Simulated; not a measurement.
WC (rock salt), relaxed with PBEsol (plane waves, PAW): a = b = c = 4.3456 Å, α = β = γ = 90.00°.

| Property | Result |
|---|---|
| ΔH_f (eV/atom) | 0.21 |
| B₀ by P(V) fit (GPa) | 390 |
| K_Hill (GPa) | 390 |
| G_Hill (GPa) | 181 |
| highest Γ mode, no LO–TO term (cm⁻¹) | 416 |
| Θ_D (K) | 517 |

Q: The same phase is relaxed and computed with r²SCAN in the same code. What are the cell and these values now?

A: a = b = c = 4.3655 Å, α = β = γ = 90.00°.

ΔH_f (eV/atom): 0.31
B₀ by P(V) fit (GPa): 382
K_Hill (GPa): 382
G_Hill (GPa): 180
highest Γ mode, no LO–TO term (cm⁻¹): 372
Θ_D (K): 517

Not the usual ambient phase: WC, rock salt. All cells were relaxed under the symmetry of their starts (and spin orders); stability against distortions was not tested throughout. Rows with no word on spin ran without spin polarisation. Scalar-relativistic: spin–orbit coupling is off unless named, which matters more the heavier the elements.

Potentials: the earlier of the program's two PAW sets. The files were generated under PBE; for other functionals the program regenerates the frozen cores, and for LDA and PBEsol the local potential too.

The program is a plane-wave DFT code.

Formation energies count from the lowest solids of the elements computed at the same level, not from gases.
